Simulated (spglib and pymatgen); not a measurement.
```cif
data_As4Cu4Sr2
_chemical_formula_sum 'Sr2 Cu4 As4'
_space_group_name_H-M_alt 'I4/mmm'
_space_group_IT_number 139
_space_group_name_Hall '-I 4 2'
_cell_length_a 4.18554
_cell_length_b 4.18554
_cell_length_c 10.82186
_cell_angle_alpha 90.000
_cell_angle_beta 90.000
_cell_angle_gamma 90.000
loop_
_atom_site_label
_atom_site_type_symbol
_atom_site_symmetry_multiplicity
_atom_site_Wyckoff_symbol
_atom_site_fract_x
_atom_site_fract_y
_atom_site_fract_z
_atom_site_occupancy
Sr1 Sr 2 a 0.00000 0.00000 0.00000 1
Cu1 Cu 4 d 0.00000 0.50000 0.25000 1
As1 As 4 e 0.00000 0.00000 0.37027 1
```

Problem. Decompose the zone-centre vibrations into irreducible representations and say which are IR or Raman active.

Solution. Point group 4/mmm, 5 atoms in the primitive cell, 15 modes. Γ = A1g + B1g + 2Eg + 3A2u + 3Eu. Acoustic: A2u + Eu. IR active: 2A2u + 2Eu. Raman active: A1g + B1g + 2Eg. Silent: none. (Labels as in phonopy's character tables, standard setting.)

Structure: Materials Project mp-4861, relaxed with DFT. By spglib and pymatgen, symprec 0.01 Å.
